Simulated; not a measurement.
GdZnIn:
```xyz
6
Lattice="4.6787 0.0000 0.0000 -2.3393 4.0519 0.0000 0.0000 0.0000 7.2526" Properties=species:S:1:pos:R:3 pbc="T T T"
Gd     0.0000     0.0000     3.6263
Gd     0.0000     0.0000     0.0000
Zn     0.0000     2.7012     5.4394
Zn     2.3393     1.3506     1.8131
In     0.0000     2.7012     1.8131
In     2.3393     1.3506     5.4394
```
The run started spin-polarised and ended ferromagnetic.

Relaxed with r²SCAN.

### Question
Which orbitals make up the states near the Fermi level in plane-wave PAW r²SCAN?

### Answer
Within 0.5 eV of the Fermi level: Gd 5d 57 %, In 5p 28 %, outside the projected shells 6 %. Projections are on Löwdin-orthogonalised atomic valence shells; empty p or d shells of many metals are not among them.

### Question
Tabulate the density of states.

### Answer
States/eV per cell of 6 atoms, in 0.25 eV bins, energy from the Fermi level.

```tsv
E (eV)	total	Gd 4f	Zn 3d	Gd 5d
-7.85	7.49	0.01	5.20	0.32
-7.60	16.26	0.02	14.90	0.25
-7.35	56.16	0.06	55.09	0.19
-7.10	1.73	0.00	0.97	0.03
-6.85	1.53	0.00	0.52	0.06
-6.60	1.68	0.01	0.40	0.11
-6.35	2.15	0.05	0.39	0.19
-6.10	2.86	0.15	0.44	0.38
-5.85	2.90	0.41	0.36	0.53
-5.60	56.91	55.05	0.27	0.43
-5.35	0.42	0.03	0.01	0.10
-5.10	1.22	0.04	0.02	0.27
-4.85	1.59	0.03	0.03	0.34
-4.60	1.41	0.02	0.03	0.33
-4.35	1.41	0.02	0.03	0.36
-4.10	1.41	0.02	0.03	0.37
-3.85	1.44	0.02	0.02	0.37
-3.60	1.50	0.01	0.02	0.38
-3.35	1.40	0.01	0.02	0.36
-3.10	1.58	0.01	0.02	0.41
-2.85	1.37	0.01	0.02	0.35
-2.60	1.55	0.01	0.02	0.39
-2.35	1.78	0.01	0.02	0.46
-2.10	2.56	0.01	0.02	0.74
-1.85	3.07	0.02	0.03	0.98
-1.60	3.81	0.03	0.03	1.28
-1.35	4.23	0.04	0.03	1.41
-1.10	4.15	0.05	0.04	1.50
-0.85	4.03	0.04	0.04	1.92
-0.60	3.64	0.05	0.04	1.89
-0.35	2.26	0.05	0.02	1.14
-0.10	2.39	0.06	0.02	1.39
0.15	2.70	0.09	0.03	1.56
0.40	2.06	0.07	0.02	1.33
0.65	2.89	0.26	0.02	1.80
0.90	3.17	0.66	0.02	1.73
1.15	3.41	1.43	0.02	1.33
1.40	36.56	33.38	0.03	1.93
1.65	19.39	16.47	0.02	2.09
1.90	4.50	1.10	0.02	2.41
2.15	4.32	0.35	0.02	2.89
2.40	4.28	0.27	0.02	2.46
2.65	4.72	0.20	0.02	2.70
2.90	4.34	0.17	0.02	2.60
3.15	5.80	0.18	0.02	3.50
3.40	5.02	0.14	0.02	2.73
3.65	4.60	0.11	0.01	2.37
3.90	3.81	0.07	0.01	2.02
4.15	4.13	0.08	0.01	2.07
4.40	5.56	0.06	0.01	2.82
4.65	4.22	0.04	0.01	1.90
```

Space group P6_3/mmc. The workflow started from a Materials Project entry (that database holds measured and hypothetical structures alike); the Crystallography Open Database copy checked does not list it. With Zn and In taken as one species the cell has the higher symmetry P6/mmm, so it may be an ordered model of a mixed-site phase. Whether it is the stable phase at ambient conditions was not checked. The cell was relaxed with r²SCAN under the symmetry of its start; its stability against distortions is not shown here. The final state is ferromagnetic, chosen from 4 collinear starts compared on coarse meshes (ties went to the first, and starts can fall back to one state), not a proven ground state. The 4f shell is in the valence, and the state reached may lie above the lowest one. Other orbital occupations within this spin state were not tried. No Hubbard U is applied. Spin–orbit coupling is left out wherever it is not named.

Potentials: the later of the program's two PAW sets.
